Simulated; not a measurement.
## AcSb in the PtS-type structure

Method: PBEsol, scalar-relativistic; no spin polarisation; PAW, 600 eV, 6×6×6 k-mesh, Gaussian smearing of 0.05 eV. The datasets are the program's generated set soft_2.

```
Ac Sb
1.0
     5.69068    0.00000    0.00000
     0.00000    5.69068    0.00000
     0.00000    0.00000    6.34363
Ac Sb
2 2
Direct
  0.00000 0.50000 0.00000
  0.50000 0.00000 0.50000
  0.00000 0.00000 0.25000
  0.00000 0.00000 0.75000
```

The structure was built from a prototype; whether the compound forms in it isn't claimed.

Cell and atoms are those of this level's equilibrium.

Path: Γ–X–M–Γ–Z–R–A–Z | X–R | M–A, with Γ = (0.000, 0.000, 0.000), X = (0.000, 0.500, 0.000), M = (0.500, 0.500, 0.000), Z = (0.000, 0.000, 0.500), R = (0.000, 0.500, 0.500), A = (0.500, 0.500, 0.500) in reciprocal vectors of the calculation's cell.

Problem. Is it a metal or an insulator, and if it has a gap, where are the band edges on this path?

Solution. A metal: bands cross the Fermi level.

Bands as a text map, energy in eV from the Fermi level (dashes), each leg drawn with the same width:
```
  3.71 |***************** **************    *********  *********   ****  **
  3.43 |**** ************** ****     ************* **** * ***** *********  
  3.14 |* ***       ****  ** *        ********* ***  * *       * ***** ****
  2.86 |********   * **********         ******        *   ***   ********   
  2.57 |******  * * **  **********    **  * **   ** ****     ****       ***
  2.29 |****  ****** *** * ************** ** *******  ******** ************
  2.00 |************** *** ****  *  *************  ***  ***********        
  1.71 |  *****    *** ** **   *  **   *  ******** **       *******        
  1.43 |   *  *** *   *  * *    *** ***           *     **** *  *  ***  ***
  1.14 |    *    *       **      ***  *   *          ***      **      **   
  0.86 |************    **********     *                  ** *        *    
  0.57 |  **  ***********  *            **                ******   *** *   
  0.29 |**     *   *****    *******     * ********* **    ***  *****  *****
  0.00 |---------***--*-*---------*----*-----*****-*--**--------*--*******-
 -0.29 |      ***        *         * ********           * *********      * 
 -0.57 |     *     *****  *        ***    *****          *       ****      
 -0.86 |    * ***** *   *  *       *******  *  *******   ****  **    *    *
 -1.14 |  ** *     *     *  *   *** *****    ****     ****   **       *    
 -1.43 | *  *     *      **   ***        **            *     **        * * 
 -1.71 |****     *        *****       *    ****            **  ****     *  
 -2.00 |*********          ****    *   * *******      *   **    ***     ** 
 -2.29 |  *      *         *   **      **      *******      *             *
 -2.57 |   *      *       *      *******      ***   ******   ***       *   
 -2.86 |    *            *              ************            ***   *  **
 -3.14 |     *     **   **       *         ***                *****  *  *  
 -3.43 |      **     ****                                 *****    ** **   
 -3.71 |        ********        *                                  ***     
 -4.00 |      *****     *                                 ***              
        Γ      X      M      Γ      Z      R      A      ZX       RM      A
```

It ran for 99 s on 4 threads of Arm Neoverse N1, with other jobs on the host, peak memory 2 GiB.

Spin–orbit coupling, which matters for such heavy elements, is left out.
